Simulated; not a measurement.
Clean, relaxed (001) surface of Si, space group P6_3/mmc (No. 194) (top face towards +c; atoms held fixed, by place in the list: 1, 2, 3, 4, 5):

```
CELL_PARAMETERS angstrom
3.82489 0.00000 0.00000
-1.91244 3.31245 0.00000
0.00000 0.00000 30.44543
ATOMIC_POSITIONS crystal
Si 0.33333 0.66667 0.27919
Si 0.66667 0.33333 0.30536
Si 0.66667 0.33333 0.38305
Si 0.33333 0.66667 0.40922
Si 0.33333 0.66667 0.48691
Si 0.66667 0.33333 0.51322
Si 0.66667 0.33333 0.59111
Si 0.33333 0.66667 0.61670
Si 0.33333 0.66667 0.69556
Si 0.66667 0.33333 0.71750
```

All numbers below come from an electronic-structure code, DFT PBEsol, scalar-relativistic, plane waves, PAW. Plane waves to 420 eV, a k mesh through Γ of 9×9×1 on the computed 10-atom cell and Gaussian smearing (0.05 eV); no spin polarisation. A dipole correction removes the field between periodic images along c.

With the adsorbate the run is spin-polarised, so any moments that the slab's own atoms take up count into E_ads.

B (atom) is adsorbed on the top face, one adsorbate per 12.7 Å², and relaxed from 3 starting sites (fractions of a and b). E_ads counts from the clean slab and the free adsorbate (spin-polarised where it has unpaired electrons); negative means bound. Heights count from the highest slab atom after relaxation. Δφ is the top face's. Δp counts per cell along +c. Bonded neighbours lie within 1.25 times the sum of covalent radii (1.35 for H) and, on that scale, within 12 % of the closest. With the adsorbate the cell is lengthened along c to keep the vacuum.

```json
{"start": "top (Si) at (0.67, 0.33)", "ends at": "(0.67, 0.33), 1 bonded neighbour (Si)", "E_ads (eV)": "-2.94", "height (Å)": "2.01", "shortest contact": "B–Si 2.01 Å", "Δφ (eV)": "+1.43", "Δp (e·Å)": "-0.109"}
{"start": "hollow (Si-Si) at (0.00, 0.00), 1.0 Å under the top layer", "ends at": "(0.00, 0.00), 6 bonded neighbours (Si), largest slab move 0.6 Å", "E_ads (eV)": "-5.31", "height (Å)": "-0.50", "shortest contact": "B–Si 2.26 Å", "Δφ (eV)": "-0.05", "Δp (e·Å)": "-0.005"}
{"start": "bridge (Si-Si) at (0.17, 0.83)", "ends at": "(0.03, 0.97), 3 bonded neighbours (Si), largest slab move 0.6 Å", "E_ads (eV)": "-5.36", "height (Å)": "-0.54", "shortest contact": "B–Si 2.11 Å", "Δφ (eV)": "+0.05", "Δp (e·Å)": "-0.014"}
```

Among the sites tried, the lowest end comes from the bridge (Si-Si) at (0.17, 0.83) start; other sites may lie lower.

Each end is the local minimum or symmetric point that its start leads to. This isn't the usual crystal structure of Si.


Wall time of the runs, where recorded: PBEsol cell relaxation (4 atoms), 8.7 s; PBEsol single point, 2.8 min; PBEsol relaxation (4 runs, 10 to 11 atoms), 44 s to 55 min each. They ran on one thread of various Intel Xeon processors (where recorded). Launch command of the longest: `dft run input.yaml --threads 1 --pin off --max-ram 2560MiB --backend cpu --events-out ev --progress --plain --runs-dir out`. This isn't a like-for-like benchmark. Some hosts were shared, so the times are rough. The program was a development build.
